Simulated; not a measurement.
The elements of this relaxed trial crystal are hidden behind letters.

```
lattice vectors (Å)
   0.0000    3.0698    3.0698
   3.0698    0.0000    3.0698
   3.0698    3.0698    0.0000
fractional positions
X 0.0000 0.0000 0.0000
Z 0.2500 0.2500 0.2500
Z 0.7500 0.7500 0.7500
```

Method: DFT PBE, scalar-relativistic, plane waves, PAW. The final run on the 3-atom cell used 420 eV, a Γ-centred 14×14×14 mesh, 0.10 eV smearing and no spin polarisation.

* Space group: Fm-3m (No. 225)
* Conventional cell: a = 6.140 Å
* Volume per atom: 19.29 Å³
* Density: 5.38 g/cm³
* Energy over the elements: +0.04 eV/atom
* Gap on the 14×14×14 mesh of the 3-atom cell: 0 eV (a metal)

Energies are uncorrected and count from the elements' standard states at the same level.

Question: X is a d-block element of period 4 and Z is a p-block element of period 4. Which elements are they?

Answer: X = Ti, Z = Ga, so the formula is TiGa2, here in the fluorite type. Density times volume gives a mean mass of 5.38 × 19.29/1.6605 = 62.5 u per atom, and this set has 62.4 u. Among the elements that the hints allow, noble gases aside, only these give it. Ti is surrounded by 8 Ga at 2.66 Å; around Ga lie 4 Ti at 2.66 Å and 6 Ga at 3.07 Å.

A structure relaxed within its symmetry needn't be a true minimum. Another cell of TiGa2 relaxed alike, in P4/nmm, lies 0.32 eV/atom lower, so this cell isn't the stable form at this level.

Wall time of the runs, where recorded: PBE single point (2 runs, 3 atoms), 1.3 to 5.5 s each; PBE cell relaxation (3 runs, 3 to 6 atoms), 7.4 s to 2.2 min each. They ran on one thread of Arm Neoverse V1. The times give a sense of scale, and aren't a controlled comparison. The hosts were shared, and the program was a development build.
